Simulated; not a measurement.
Crystals of one structure type (rock salt), relaxed and computed with r²SCAN (plane waves, PAW); HSE06 gaps on those cells.

| crystal | a (Å) | gap (eV) | ΔH_f (eV/atom) | HSE06 gap (eV) | B₀ by P(V) fit (GPa) | electron conductivity mass (mₑ) |
|---|---|---|---|---|---|---|
| MgO | 4.207 | 5.68 | -2.94 | 6.52 | 166 | 0.36 |
| BeS | 4.634 | 1.33 | -0.60 | 1.73 | 111 | 0.37 |
| MgS | (withheld) | (withheld) | (withheld) | (withheld) | (withheld) | (withheld) |
| PbS | 5.975 | 0.70 | -0.66 | 0.88 | 57.7 | 0.17 |

Some entries are withheld; supply them.


- MgS, a (Å): 5.205
- MgS, gap (eV): 3.47
- MgS, ΔH_f (eV/atom): -1.67
- MgS, HSE06 gap (eV): 3.80
- MgS, B₀ by P(V) fit (GPa): 79.8
- MgS, electron conductivity mass (mₑ): 0.35

Typed or built starts, not in the databases checked: BeS, rock salt. All cells were relaxed under the symmetry of their starts (and spin orders); stability against distortions was not tested throughout. Spin–orbit coupling is left out wherever it is not named.

Potentials: the earlier of the program's two PAW sets. The files were generated under PBE; for other functionals the program regenerates the frozen cores, and for LDA and PBEsol the local potential too.

Formation energies count from the lowest solids of the elements computed at the same level, not from gases.
